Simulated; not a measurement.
Starting cell, hypothetical Ir (simple cubic):

```
Ir
1.0
    5.08107     0.00000     0.00000
    2.54053     2.54053     0.00000
    2.54053     0.00000     2.54053
Ir
2
Direct
  0.00000   0.00000   0.00000
  0.50000   0.00000   0.00000
```

The atoms are displaced by Q × the pattern below (from a DFPT mode at R = (0.5, 0.5, 0.5), largest move 1; Q in Å), at fixed cell. It is one choice among 3 degenerate patterns. (q is in reciprocal vectors of the primitive cell; the cell shown is doubled to hold the pattern.)

```
atom      x      y       z
----  -----  -----  ------
Ir1   0.000  0.000   1.000
Ir2   0.000  0.000  -1.000
```

These are PBEsol (plane waves to 420 eV, PAW, scalar-relativistic) values and carry that method's errors. k mesh 18×18×18 (Γ-centred), Fermi-Dirac smearing 0.05 eV. The energy includes the smearing's −TS. With partly filled bands, energies and forces of such displacements shift with the k mesh and the smearing. On this mesh the relaxed cell isn't quite at rest: it carries a pressure of 0.1 GPa (compression positive) at the zero of the scan. Ir is run without spin polarisation. Ir was placed on the given prototype; in this space group it isn't among the measured cells at hand, so it is a hypothetical phase, unless it forms under other conditions; the measured ambient cells at hand have space group No. 225. Ir was relaxed with its symmetry unable to fall. Spin-orbit coupling is left out, though Ir is heavy. The zero of ΔE is the undisplaced structure.

Q: Give the computed ΔE (meV/cell) at Q (Å) = -0.100, -0.033, -0.017, 0.017, 0.033, 0.067.

A: 
```json
[
 {"Q (Å)": "-0.100", "ΔE (meV/cell)": "120"},
 {"Q (Å)": "-0.033", "ΔE (meV/cell)": "14"},
 {"Q (Å)": "-0.017", "ΔE (meV/cell)": "4"},
 {"Q (Å)": "0.017", "ΔE (meV/cell)": "4"},
 {"Q (Å)": "0.033", "ΔE (meV/cell)": "14"},
 {"Q (Å)": "0.067", "ΔE (meV/cell)": "50"}
]
```

(For displaced atoms, the force is minus the slope of the energy, and its curvature is a force constant, which sets phonon frequencies.)
